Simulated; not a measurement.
HfB2:
```cif
data_B2Hf
_chemical_formula_sum 'Hf1 B2'
_space_group_name_H-M_alt 'P6/mmm'
_space_group_IT_number 191
_space_group_name_Hall '-P 6 2'
_cell_length_a 3.10309
_cell_length_b 3.10309
_cell_length_c 3.42204
_cell_angle_alpha 90.000
_cell_angle_beta 90.000
_cell_angle_gamma 120.000
loop_
_atom_site_label
_atom_site_type_symbol
_atom_site_symmetry_multiplicity
_atom_site_Wyckoff_symbol
_atom_site_fract_x
_atom_site_fract_y
_atom_site_fract_z
_atom_site_occupancy
Hf1 Hf 1 a 0.00000 0.00000 0.00000 1
B1 B 2 d 0.33333 0.66667 0.50000 1
```

Relaxed with LDA.

**Question.** Decompose the optical modes at the zone centre into irreducible representations, and say which are infrared and Raman allowed.

**Answer.** Point group 6/mmm: Γ_opt = A2u + B1g + E1u + E2g. Infrared: A2u, E1u. Raman: E2g.

**Question.** Assign frequencies (DFPT, DFT-LDA with PAW potentials).

**Answer.** E1u 458, A2u 485, B1g 568, E2g 831 cm⁻¹.

Subscripts of B labels follow the axes of the standard setting.

The LDA relaxation kept the symmetry of its start; of distortions, only those at the zone centre were tested. The run is not spin-polarised. As this level gives no gap, phonon frequencies hold no LO–TO term and depend on the k-mesh and smearing (Fermi–Dirac, 0.1 eV here). Scalar-relativistic: spin–orbit coupling is off unless named, which matters more the heavier the elements.

Potentials: the later of the program's two PAW sets.
